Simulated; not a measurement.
Ru2C in space group P4/nmm (No. 129; Ru on 2a, Ru on 2c, C on 2c) at seven volumes, PBEsol (plane waves, PAW), shape and atoms relaxed at each. One row is withheld.

| V (Å³/atom) | P (GPa) |
|---|---|
| 10.300 | 37.44 |
| 10.639 | 22.74 |
| 10.979 | 10.38 |
| 11.318 | 0.00 |
| 11.658 | -8.71 |
| 11.997 | ? |
| 12.337 | -21.94 |

Task: Fit the shown pressures and predict the withheld one.

Result: Third-order Birch–Murnaghan: P = (3/2)B₀(x^(7/2) − x^(5/2))[1 + (3/4)(B′ − 4)(x − 1)] with x = (V₀/V)^(2/3). Least squares on the six rows gives V₀ = 11.319 Å³/atom, B₀ = 314.9 GPa, B′ = 4.92. At V = 11.997, x = 0.9620 and P = -15.88 GPa. The run itself gave -15.97 GPa.

The cell is a constructed one: a structure type filled with these elements; neither database checked (COD, Materials Project) lists it. Its standing as an ambient phase is unchecked. The cell was relaxed with PBEsol under the symmetry of its start; whether a distortion lowers the energy is not shown. The run is not spin-polarised.

Potentials: the earlier of the program's two PAW sets. The files were generated under PBE; for other functionals the program regenerates the frozen cores, and for LDA and PBEsol the local potential too.
